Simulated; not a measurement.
LiCl:
```xyz
2
Lattice="0.0000 2.5750 2.5750 2.5750 0.0000 2.5750 2.5750 2.5750 0.0000" Properties=species:S:1:pos:R:3 pbc="T T T"
Li     0.0000     0.0000     0.0000
Cl     2.5750     2.5750     2.5750
```

Relaxed with PBE.

Question: Give charges and volumes of the independent atoms from Bader basins, DFT-PBE with PAW potentials.

Answer: 

```
atom  Bader charge (e)  Bader volume (Å³)
----  ----------------  -----------------
Li1              +0.90                3.8
Cl2              -0.90               30.4
```

Space group Fm-3m (rock salt). The cell was relaxed with PBE under the symmetry of its start; phonons on a q-mesh show no instability.

Potentials: the later of the program's two PAW sets.
